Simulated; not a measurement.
The relaxed structure here is a generated cell of GaCuSe2: the first start was made by a random draw of sites in a space group, and the end was not matched to a known phase here, so it may be hypothetical. Known forms of GaCuSe2 include space group No. 122.

The end point of a relaxation of GaCuSe$_{2}$. The numbers are results of PBE (plane waves to 420 eV, PAW, scalar-relativistic), not measurements.

```cif
data_CuGaSe2
_chemical_formula_sum 'Cu1 Ga1 Se2'
_space_group_name_H-M_alt 'P 1'
_space_group_IT_number 1
_cell_length_a 5.92159
_cell_length_b 5.92159
_cell_length_c 5.92159
_cell_angle_alpha 141.875
_cell_angle_beta 140.711
_cell_angle_gamma 55.901
loop_
_space_group_symop_operation_xyz
  'x, y, z'
loop_
_atom_site_label
_atom_site_type_symbol
_atom_site_fract_x
_atom_site_fract_y
_atom_site_fract_z
_atom_site_occupancy
Cu1 Cu 0.50000 0.00000 0.50000 1
Ga1 Ga 0.00000 0.50000 0.50000 1
Se1 Se 0.72508 0.22508 0.50000 1
Se2 Se 0.27492 0.77492 0.50000 1
```

Q: Determine the symmetry and give the standard cell with its independent sites.

A: Space group Immm (No. 71); a = 3.8680 Å, b = 3.9815 Å, c = 10.4617 Å, α = 90.00°, β = 90.00°, γ = 90.00°

```
atom  site  symmetry       x       y       z
----  ----  --------  ------  ------  ------
Cu      2d       mmm  0.0000  0.5000  0.0000
Ga      2b       mmm  0.5000  0.0000  0.0000
Se      4j       mm2  0.0000  0.5000  0.2251
```

Q: Give the shortest distances between elements (the closest pairs, up to four, under 3.6 Å).

A: Cu–Se 2.35 Å; Cu–Ga 2.78 Å; Se–Se 2.82 Å; Ga–Se 2.88 Å.

The volume per atom is 20.14 Å³ and the density is 6.00 g/cm³. The band gap is no gap (metallic) and the density of states at the Fermi level is about 0.39 states/eV/atom (0.05 eV Fermi–Dirac broadening, 17×17×17 k-mesh).

No spin polarisation in the result.

It was reached from a disturbed copy of a P4₂/nnm (No. 134) cell, against which it lies -0.17 eV/atom.
